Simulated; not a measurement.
The relaxed structure here is a generated cell of MoS2: the first start was made by placing the elements on the sites of a structure type, and the end was not matched to a known phase here, so it may be hypothetical. Known forms of MoS2 include space group No. 160, 194.

One stationary structure of MoS$_{2}$. Space group Fm-3m (No. 225), fluorite type. Calculation: PBE (plane waves to 420 eV, PAW, scalar-relativistic).

```xyz
3
Lattice="0.0000 2.9740 2.9740 2.9740 0.0000 2.9740 2.9740 2.9740 0.0000" Properties=species:S:1:pos:R:3 pbc="T T T"
Mo     0.0000     0.0000     0.0000
S      1.4870     1.4870     1.4870
S      4.4610     4.4610     4.4610
```

For MoS2, the volume per atom comes out as 17.54 Å³, the band gap is no gap (metallic) and the density of states at the Fermi level is about 0.63 states/eV/atom (0.05 eV Fermi–Dirac broadening, 14×14×14 k-mesh). The magnetic moment comes out as net 0.62 μB/atom, ferromagnetic and the shortest distances comes out as Mo–S 2.58 Å; S–S 2.97 Å. The k-mesh is 14×14×14.

Spin state reached: ferromagnetic (net 0.62 μB/atom); other spin orders were not run from this start.

The run could not lose the symmetry of its start, so the end can be a saddle point.

All atoms sit on sites fixed by symmetry, so only the cell could relax.
